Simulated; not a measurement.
**Zr5TiC6 and its competing phases**

All numbers below come from DFT PBE, scalar-relativistic, plane waves, PAW. Settings: cutoff 420 eV, Γ-centred meshes spaced at most about 0.3 Å⁻¹, and about 0.25 Å⁻¹ or finer for metals (2π included), Gaussian smearing. No spin polarisation.

Energies over the elements count from the elements' standard structures at the same level, with no fitted energy shifts.

Temperature and zero-point effects are left out. The reference form of C is held partly by dispersion forces, which this level lacks.

The competitors are the elements and 10 reference phases of this chemical system (from databases or known types, among them Ti2C, Ti3C2, Ti8C5, TiC, Zr10C9, ZrC, ZrTi, ZrTi2), relaxed at the same level; other known phases may be missing.

The candidate was reached from: Zr and Ti ordered on rock salt sites.

```yaml
crystal:
  lattice:
    - [3.29785, 0.00000, 0.00000]
    - [0.00000, 3.29785, 0.00000]
    - [0.00000, 0.00000, 13.93637]
  atoms:
    - { symbol: Zr, position: [0.00000, 0.00000, 0.16970] }
    - { symbol: Zr, position: [0.50000, 0.50000, 0.33940] }
    - { symbol: Zr, position: [0.50000, 0.50000, 0.66060] }
    - { symbol: Zr, position: [0.00000, 0.00000, 0.83030] }
    - { symbol: Zr, position: [0.50000, 0.50000, 0.00000] }
    - { symbol: Ti, position: [0.00000, 0.00000, 0.50000] }
    - { symbol: C, position: [0.00000, 0.00000, 0.00000] }
    - { symbol: C, position: [0.50000, 0.50000, 0.16918] }
    - { symbol: C, position: [0.00000, 0.00000, 0.34130] }
    - { symbol: C, position: [0.50000, 0.50000, 0.50000] }
    - { symbol: C, position: [0.00000, 0.00000, 0.65870] }
    - { symbol: C, position: [0.50000, 0.50000, 0.83082] }
```

Task: Where does it stand against these competitors?

Result: Not stable. Its formation energy is -0.813 eV/atom. The lowest competing mixture at this composition is this:

```json
{"phase": "TiC", "space group": "Fm-3m (No. 225)", "source": "textbook type", "share of atoms": "0.1667", "ΔE_f (eV/atom)": "-0.831"}
{"phase": "ZrC", "space group": "Fm-3m (No. 225)", "source": "textbook type", "share of atoms": "0.8333", "ΔE_f (eV/atom)": "-0.858"}
```

The mixture lies at -0.853 eV/atom, and the candidate lies 40 meV/atom above it. The candidate matches no cell in the subsets of the Crystallography Open Database and the Materials Project at hand. That margin is within the range where metastable phases are often made. Checks: no imaginary mode on a 2×2×1 q mesh.
